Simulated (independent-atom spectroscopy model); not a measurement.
# X-ray fluorescence of BaLaMgTaO₆

Material: BaLaMgTaO₆, density 7.151 g/cm³ (from a DFT-relaxed cell). Simulated primary fluorescence of a thick homogeneous sample (Sherman equation, xraylib cascade cross sections); no secondary enhancement or detector response. Only a fixed set of main lines is modelled (Kα, Kβ; from Sc Lℓ, Lη, Lα, Lβ1-4,6,15, Lγ1-3; from Gd Mα and Mβ, which are rough), and Siegbahn partners within 80 eV are merged at their weighted mean. Lines under 1 keV or 0.3 % are left out.

Conditions: 17.479 keV photons, incidence 45°, take-off 45° from the surface.

```
energy (keV)  assignment  relative intensity  depth (μm)
       1.709    Ta Mα1,2                 1.9        0.42
       1.766       Ta Mβ                0.62        0.39
       4.465    Ba Lα1,2                 8.0         2.2
       4.649    La Lα1,2                10.1         2.4
       4.827      Ba Lβ1                 5.6         2.6
       4.897    Ba Lβ3,4                 3.4         2.7
       5.042      La Lβ1                 7.1         2.9
       5.062      La Lβ4                 1.6         2.9
       5.143      La Lβ3                 2.5         3.0
       5.157   Ba Lβ2,15                 1.7         3.0
       5.384   La Lβ2,15                 1.7         2.6
       5.531      Ba Lγ1                0.75         2.2
       5.792      La Lγ1                0.90         2.2
       5.804    Ba Lγ2,3                0.63         2.2
       6.069    La Lγ2,3                0.68         2.1
       7.173       Ta Lℓ                 3.5         2.9
       8.140    Ta Lα1,2               100.0         3.8
       8.428       Ta Lη                 1.8         4.1
       9.213      Ta Lβ4                13.0         4.9
       9.316      Ta Lβ6                 1.4         5.0
       9.343      Ta Lβ1                82.9         5.1
       9.488      Ta Lβ3                17.5         5.2
       9.651   Ta Lβ2,15                24.7         5.4
      10.895      Ta Lγ1                16.3         5.4
      11.251    Ta Lγ2,3                 7.8         5.1
```

The depth is the 1/e sampling depth of each line in this geometry.

Question: How do the shares of the listed intensity compare with the atomic fractions?

Answer: Ta: 85.9 % of the intensity, 10.0 % of the atoms; La: 7.8 % of the intensity, 10.0 % of the atoms; Ba: 6.3 % of the intensity, 10.0 % of the atoms. Excitation, fluorescence yield and absorption in the matrix differ from line to line. No peak is listed for Mg, O (not excited, outside the range or under the cut).
